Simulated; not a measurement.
The relaxed structure here is a generated cell of Cd: the first start was made by placing the elements on the sites of a structure type, and the end was not matched to a known phase here, so it may be hypothetical. Known forms of Cd include space group No. 194.

One stationary structure of Cd. Space group Pm-3m (No. 221), simple cubic type. Computed with r2SCAN (plane waves to 500 eV, PAW, scalar-relativistic).

```cif
data_Cd
_chemical_formula_sum 'Cd1'
_space_group_name_H-M_alt 'Pm-3m'
_space_group_IT_number 221
_space_group_name_Hall '-P 4 2 3'
_cell_length_a 2.94498
_cell_length_b 2.94498
_cell_length_c 2.94498
_cell_angle_alpha 90.000
_cell_angle_beta 90.000
_cell_angle_gamma 90.000
loop_
_atom_site_label
_atom_site_type_symbol
_atom_site_symmetry_multiplicity
_atom_site_Wyckoff_symbol
_atom_site_fract_x
_atom_site_fract_y
_atom_site_fract_z
_atom_site_occupancy
Cd1 Cd 1 a 0.00000 0.00000 0.00000 1
```

| Item | Result |
|---|---|
| Volume per atom | 25.54 Å³ |
| Band gap | no gap (metallic) |
| Density of states at the Fermi level | about 0.35 states/eV/atom (0.05 eV Fermi–Dirac broadening, 16×16×16 k-mesh) |
| Shortest distances | Cd–Cd 2.94 Å |
| k-mesh | 16×16×16 |

No spin polarisation in the result.

The run could not lose the symmetry of its start: the end is stationary, and may be a saddle point rather than a minimum.
